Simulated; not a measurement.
Cr2O3:
```yaml
crystal:
  lattice:
    - [2.46889, 1.42541, 4.60241]
    - [-2.46889, 1.42541, 4.60241]
    - [0.00000, -2.85082, 4.60241]
  atoms:
    - { symbol: Cr, position: [0.65476, 0.65476, 0.65476] }
    - { symbol: Cr, position: [0.34524, 0.34524, 0.34524] }
    - { symbol: Cr, position: [0.84524, 0.84524, 0.84524] }
    - { symbol: Cr, position: [0.15476, 0.15476, 0.15476] }
    - { symbol: O, position: [0.06146, 0.75000, 0.43854] }
    - { symbol: O, position: [0.93854, 0.25000, 0.56146] }
    - { symbol: O, position: [0.75000, 0.43854, 0.06146] }
    - { symbol: O, position: [0.25000, 0.56146, 0.93854] }
    - { symbol: O, position: [0.43854, 0.06146, 0.75000] }
    - { symbol: O, position: [0.56146, 0.93854, 0.25000] }
```

This is the PBE-relaxed structure. The run started spin-polarised and ended antiferromagnetic, with the Cr moments alternating along the threefold axis. x, y and z are the axes in which the lattice vectors are written.

Q: All from DFT-PBE with PAW potentials, unless another level is named. Estimate the electron effective mass.

A: 2.7, 3.1, 5.5 mₑ (principal values).

Q: Predict the hole effective mass.

A: 1.6 mₑ along one principal axis and roughly 3.7 mₑ along the other two (close, but not equal by symmetry).

Q: Give the weight of the conduction-edge state by species (Voronoi cells).

A: Cr 82 %, O 18 %.

Q: Next, the conduction-band minimum?

A: off the standard path, at k = (-0.042, 0.323, 0.323).

Q: Next, the weight of the valence-edge state by species (Voronoi cells)?

A: Cr 78 %, O 22 %.

Space group R-3c (corundum). Symmetry was held in the PBE relaxation, as lowered by the spin order. The final state is antiferromagnetic, chosen from 5 collinear starts compared on coarse meshes (ties went to the first, and starts can fall back to one state), not a proven ground state. Textbook magnetic order: antiferromagnetic. No Hubbard U is applied.

Potentials: the later of the program's two PAW sets.

Edges and masses are those of Kohn–Sham bands, whose gap is no quasiparticle gap.
